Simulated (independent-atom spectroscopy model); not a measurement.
# Simulated characterisation of BaNaYWO₆

Density 5.902 g/cm³ (from a DFT-relaxed cell); formula mass 529 g/mol; mass fractions Ba 26.0 %, Na 4.3 %, Y 16.8 %, W 34.8 %, O 18.1 %.

**Photoelectron survey.** Simulated without chemical shifts from Dirac-Slater cross sections, dipole angular factors and TPP-2M paths; analyser transmission is flat. The TPP-2M gap parameter is set to 0, which shortens the paths if the solid is an insulator. Listed are full shells bound by more than 14 eV, with kinetic energy above 150 eV and area above 1 % of the strongest (a doublet is listed only if both partners pass the cuts on binding and kinetic energy, and then whole if its stronger partner passes 1 %); Auger lines and the 2s levels of N, O and F are left out, and shallow levels are bands in real solids.

Conditions: photon energy 1486.7 eV, 54.7° between source and analyser.

```
binding energy (eV)  assignment  relative intensity
               14.8    Ba 5p3/2                 2.7
               17.0    Ba 5p1/2                 1.4
               23.1     Y 4p3/2                 4.1
               24.4     Y 4p1/2                 2.1
               30.3       Ba 5s                 1.4
               30.5       Na 2p                 1.3
               31.4     W 4f7/2                36.8
               33.6     W 4f5/2                29.0
               36.8     W 5p3/2                 5.5
               43.8        Y 4s                 2.2
               45.3     W 5p1/2                 2.5
               63.5       Na 2s                 2.8
               75.6        W 5s                 2.5
               89.9    Ba 4d5/2                22.7
               92.6    Ba 4d3/2                15.7
              155.8     Y 3d5/2                22.2
              157.7     Y 3d3/2                15.3
              178.6    Ba 4p3/2                17.0
              192.0    Ba 4p1/2                 8.3
              243.5     W 4d5/2                58.1
              253.5       Ba 4s                 6.8
              255.9     W 4d3/2                39.8
              298.8     Y 3p3/2                27.6
              310.6     Y 3p1/2                14.1
              392.0        Y 3s                11.0
              423.6     W 4p3/2                27.9
              490.4     W 4p1/2                10.7
              532.0        O 1s                86.1
              594.1        W 4s                 8.7
              780.5    Ba 3d5/2               100.0
              795.7    Ba 3d3/2                68.1
             1063.0    Ba 3p3/2                33.0
             1070.8       Na 1s                23.7
             1137.0    Ba 3p1/2                13.4
             1293.0       Ba 3s                 6.8
```

**Photon attenuation.** Mixture-rule values, computed from tabulated elemental coefficients (Elam et al. 2002): photoabsorption, coherent and incoherent scattering.

```tsv
hν (keV)	μ/ρ (cm²/g)	half-value layer (mm)	photo (%)	coherent (%)	incoherent (%)
2.54	1735	0.000677	99.6	0.4	0.0
5	343.1	0.00342	98.6	1.4	0.0
8.35	152.3	0.00771	97.9	2.1	0.0
10	95.26	0.0123	97.1	2.9	0.1
40	11.94	0.0984	95.1	4.0	1.0
59.54	4.215	0.279	91.2	6.0	2.8
140.5	0.9869	1.19	83.0	5.9	11.1
150	0.8436	1.39	81.1	6.1	12.8
356	0.1606	7.31	41.0	6.5	52.5
720	0.07822	15.0	15.3	3.4	81.3
```
